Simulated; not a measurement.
HfBrN:
```xyz
6
Lattice="1.8034 1.0412 9.8917 -1.8034 1.0412 9.8917 0.0000 -2.0824 9.8917" Properties=species:S:1:pos:R:3 pbc="T T T"
Hf     0.0000     0.0000     6.2350
Hf     0.0000     0.0000    23.4402
Br     0.0000     0.0000    11.5725
Br     0.0000     0.0000    18.1028
N      0.0000     0.0000     4.0854
N      0.0000     0.0000    25.5899
```

Relaxed with r²SCAN+D4.

Question: Give charges and volumes of the independent atoms from Bader basins, r²SCAN+D4 in a plane-wave PAW code.

Answer: 

```tsv
atom	Bader charge (e)	Bader volume (Å³)
Hf1	+2.40	11.2
Br3	-0.65	31.4
N5	-1.75	13.2
```

Space group R-3m. The first step of the workflow began from a Materials Project structure, measured or hypothetical; the Crystallography Open Database copy checked does not list it. COD files the formula under space group No. 59, so this cell is another polymorph or a model. Whether it is the stable phase at ambient conditions was not checked. Symmetry was held in the r²SCAN+D4 relaxation; its stability against distortions is not shown here. No spin polarisation was allowed. Spin–orbit coupling is left out wherever it is not named.

Potentials: the later of the program's two PAW sets.
